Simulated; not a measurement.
The start is a generated cell, CrCuO2 built in the AFLOW prototype ABC2_hR4_166_a_b_c (F5_1, as in NaCrS2). The cell and all atomic positions are relaxed at zero pressure with PBEsol (plane waves to 420 eV, PAW, scalar-relativistic). The first steps use a coarse 9×9×9 k-mesh.

Input geometry:
```
CrCuO2
1.0
    1.48331     0.85639     5.38496
   -1.48331     0.85639     5.38496
    0.00000    -1.71277     5.38496
Cu Cr O
1 1 2
Direct
  0.00000   0.00000   0.00000
  0.50000   0.50000   0.50000
  0.26670   0.26670   0.26670
  0.73330   0.73330   0.73330
```
Spin-polarised start, with parallel moments on Cr.

### Question
What pressure does the first self-consistent step give?

### Answer
-6.2 GPa (negative: the cell is under tension).

### Question
How much energy is released per atom?

### Answer
0.61 eV/atom.

### Question
How does the volume per atom move from start to end?

### Answer
-6.2 %, from 10.26 to 9.62 Å³/atom.

### Question
How do the shortest distances between atoms change?

### Answer
The closest pairs of elements (up to four, under 3.6 Å), start → end: Cr–O 2.35 → 1.99 Å; Cu–O 2.02 → 2.28 Å; O–O 2.75 → 2.69 Å; Cu–Cu 2.97 → 2.94 Å.

### Question
What magnetic moments remain?

### Answer
Net 0.75 μB/atom, ferromagnetic.

The space group stays R-3m (No. 166) (the run could not lower it); the end is AFLOW prototype ABC2_hR4_166_a_b_c (F5_1, as in NaCrS2), with 4 atoms in the primitive magnetic cell. Final values are on a 13×13×13 k-mesh of the relaxed cell. Spin state reached: ferromagnetic (net 0.75 μB/atom), from parallel starting moments; other spin orders were not run from this start. The d or f electrons are treated with no Hubbard U.

The run could not lose the symmetry of its start.

The first start was generated by placing the elements on the sites of a structure type. A measured structure of CrCuO2 has the same space group, R-3m (No. 166); the sites were not compared with it.
